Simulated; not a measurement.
An input:

Input:
```yaml
crystal:
  lattice:
    - [5.3773205834, 0.0, 0.0]
    - [0.0, 3.4972260249, 0.0]
    - [0.0, 0.0, 5.8401955373]
  atoms:
    - { symbol: Ni, position: [0.5057968525, 0.25, 0.6909142008] }
    - { symbol: Ni, position: [0.4942031475, 0.75, 0.3090857992] }
    - { symbol: Ni, position: [0.9942031475, 0.75, 0.1909142008] }
    - { symbol: Ni, position: [0.0057968525, 0.25, 0.8090857992] }
    - { symbol: Ge, position: [0.6902318264, 0.25, 0.0883377139] }
    - { symbol: Ge, position: [0.3097681736, 0.75, 0.9116622861] }
    - { symbol: Ge, position: [0.8097681736, 0.75, 0.5883377139] }
    - { symbol: Ge, position: [0.1902318264, 0.25, 0.4116622861] }
kpoints:
  mp_grid: { grid: [8, 12, 7] }
  band_path:
    path:
      - [[0.0, 0.0, 0.0], [0.5, 0.0, 0.0], [0.5, 0.5, 0.0], [0.0, 0.5, 0.0], [0.0, 0.0, 0.0], [0.0, 0.0, 0.5], [0.5, 0.0, 0.5], [0.5, 0.5, 0.5], [0.0, 0.5, 0.5], [0.0, 0.0, 0.5]]  # Γ-X-S-Y-Γ-Z-U-R-T-Z
      - [[0.5, 0.0, 0.0], [0.5, 0.0, 0.5]]  # X-U
      - [[0.0, 0.5, 0.0], [0.0, 0.5, 0.5]]  # Y-T
      - [[0.5, 0.5, 0.0], [0.5, 0.5, 0.5]]  # S-R
    npoints: 9
basis: { xc_grid: 2 }
hamiltonian:
  xc: pbe
  pseudopotentials: { kind: paw }
scf:
  n_extra_bands: 16
  convergence: { dr2_threshold: 0.0000000001 }
  occupations: { method: gaussian, width: 0.05 }
checkpoint: { write: metal.run }
output:
  forces: true
  stress: true
  eigenvalues: true
  cutoff_correction: 700 eV
  dos:
    e_range: [-15.0, 12.0]
    de: 0.05
    nscf_kmesh: { grid: [12, 18, 11] }
    projected: { site_lists: { cell: [Ge, Ni] } }
```

Problem. How many symmetry operations and irreducible k-points will the run report?

Solution. 8 operations, 140 of 672 k-points.

Problem. With a cutoff of 420 eV, how many plane waves at Γ?

Solution. 2153.

It took very roughly 3 core-minutes on shared server cores.

Space group Pnma. Symmetry was held in the PBE relaxation. No spin polarisation was allowed.

Potentials: the later of the program's two PAW sets.

The program is a plane-wave DFT code.
